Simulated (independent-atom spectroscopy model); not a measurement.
Model calculation of the specular X-ray reflectivity by Parratt recursion with Névot-Croce roughness and Henke factors; no beam divergence or background; θ is the grazing angle of incidence, not 2θ. Photon energy 8047.8 eV (λ = 1.5406 Å).

Question: A film of V lies on GaAs (density 5.32 g/cm³, roughness 0.73 nm). What thickness, density and surface roughness give this curve?

(θ (°), log₁₀ R): (0.080, -0.02), (0.110, -0.03), (0.140, -0.04), (0.170, -0.05), (0.200, -0.06), (0.230, -0.08), (0.260, -0.10), (0.290, -0.14), (0.320, -0.24), (0.350, -0.53), (0.380, -0.95), (0.410, -1.07), (0.440, -1.38), (0.470, -1.62), (0.500, -1.62), (0.530, -1.75), (0.560, -2.01), (0.590, -2.15), (0.620, -2.13), (0.650, -2.20), (0.680, -2.40), (0.710, -2.58), (0.740, -2.57), (0.770, -2.56), (0.800, -2.68), (0.830, -2.88), (0.860, -2.97), (0.890, -2.93), (0.920, -2.95), (0.950, -3.09), (0.980, -3.26), (1.010, -3.30), (1.040, -3.25), (1.070, -3.29), (1.100, -3.43), (1.130, -3.58), (1.160, -3.59), (1.190, -3.56), (1.220, -3.60), (1.250, -3.74), (1.280, -3.87), (1.310, -3.87), (1.340, -3.85), (1.370, -3.89), (1.400, -4.02), (1.430, -4.13), (1.460, -4.14), (1.490, -4.12), (1.520, -4.17), (1.550, -4.28)

Answer: The curve was made with thickness 28.7 nm, density 5.92 g/cm³ and roughness 0.46 nm. In a fit the fringe spacing fixes the thickness, the fringe contrast, and the critical angle where the film's is the higher one, the density, and the decay at high angle the roughness. Three successive clear minima on this grid, from 1.16° to 1.46°, give λ/(2Δsin θ) ≈ 29 nm without a refraction correction.
